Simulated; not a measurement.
Problem. Write an input for a single-point calculation of LaTe with PBE (scalar-relativistic), a cutoff of 420 eV (density cutoff 4 times that), a Γ-centred 6×6×6 mesh and Gaussian smearing of 0.05 eV, without spin polarisation. Forces, stress and eigenvalues are wanted. The structure:
```
La Te
1.0
     0.0000000000    3.2216676998    3.2216676998
     3.2216676998    0.0000000000    3.2216676998
     3.2216676998    3.2216676998    0.0000000000
La Te
1 1
Direct
  0.5000000000 0.5000000000 0.5000000000
  0.0000000000 0.0000000000 0.0000000000
```

Solution. 
```yaml
crystal:
  lattice:
    - [0.0, 3.2216676998, 3.2216676998]
    - [3.2216676998, 0.0, 3.2216676998]
    - [3.2216676998, 3.2216676998, 0.0]
  atoms:
    - { symbol: La, position: [0.5, 0.5, 0.5] }
    - { symbol: Te, position: [0.0, 0.0, 0.0] }
basis:
  ecutwfc: 420
  ecutrho_ratio: 4
kpoints:
  mp_grid: { grid: [6, 6, 6] }
hamiltonian:
  xc: pbe
  pseudopotentials: { paw: { folder: soft_1 } }
scf:
  occupations: { method: gaussian, width: 0.05 }
output:
  forces: true
  stress: true
  eigenvalues: true
```

Launched as:
```sh
dft run input.yaml --threads 2 --pin off --max-ram 3072MiB --backend cpu --events-out ev --progress --plain --runs-dir out
```

Run as written, it has 27 valence electrons, 1291 plane waves at Γ, 48 symmetry operations and 16 irreducible k-points; it took 8 SCF iterations in all. Run time: 0.59 s on 2 threads of Intel(R) Xeon(R) 6975P-C (Granite Rapids), with other jobs on the host, peak memory 0.4 GiB.

The start was a prototype's sites filled with these elements; the Crystallography Open Database holds the compound in this structure.
